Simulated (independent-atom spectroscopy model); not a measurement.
VCo: ion backscattering

Material: VCo, density 7.555 g/cm³ (from a DFT-relaxed cell). Calculated for a thin film: kinematic factor at the mean atomic weight, Rutherford cross section in the laboratory frame with L'Ecuyer screening, area = atoms × cross section. Energy loss, isotope splitting and nuclear resonances are left out, resolution is ideal, and atoms about as light as the ion give no peak.

Conditions: 2 MeV ⁴He ions, scattering angle 150°.

```
energy (keV)  assignment  relative intensity  kinematic factor  cross section (b/sr)
        1491           V                72.4            0.7454                 0.776
        1552          Co               100.0            0.7758                  1.07
```
